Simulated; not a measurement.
CdGaO$_{3}$:
Space group P4mm (No. 99); a = b = 3.3965 Å, c = 5.0549 Å, α = β = γ = 90.00°

```
atom  site  symmetry       x       y       z
----  ----  --------  ------  ------  ------
Ga      1b       4mm  0.5000  0.5000  0.6284
Cd      1a       4mm  0.0000  0.0000  0.1442
O       2c      2mm.  0.0000  0.5000  0.4659
O       1b       4mm  0.5000  0.5000  0.9857
```

Relaxed at zero pressure with the unnamed program at the LDA level (PAW).

### Question
The volume is raised by 6 % and shape and atoms relax at that volume. What pressure results, and how do the axes share the change?

### Answer
-6.8 GPa; a 1.7 %, b 1.7 %, c 2.4 %; the energy rises by 16 meV/atom.

### Question
Give the new structure.

### Answer

Space group P4mm (No. 99); a = b = 3.455 Å, c = 5.178 Å, α = β = γ = 90.00°

```csv
atom,site,symmetry,x,y,z
Ga,1b,4mm,0.5000,0.5000,0.6262
Cd,1a,4mm,0.0000,0.0000,0.1530
O,2c,2mm.,0.0000,0.5000,0.4666
O,1b,4mm,0.5000,0.5000,0.9777
```

The phase is kept; no other phase was compared at this pressure.

The crystal is hypothetical, built on the tetragonal PbTiO$_{3}$ structure type; neither database checked (COD, Materials Project) lists it. Its standing as an ambient phase is unchecked. The cell was relaxed with LDA under the symmetry of its start; its stability against distortions is not shown here. The cell holds an odd number of electrons and comes out metallic at both volumes; it was run without spin polarisation, and no magnetic state was tried.

Potentials: the earlier of the program's two PAW sets. The files were generated under PBE; for other functionals the program regenerates the frozen cores, and for LDA and PBEsol the local potential too.
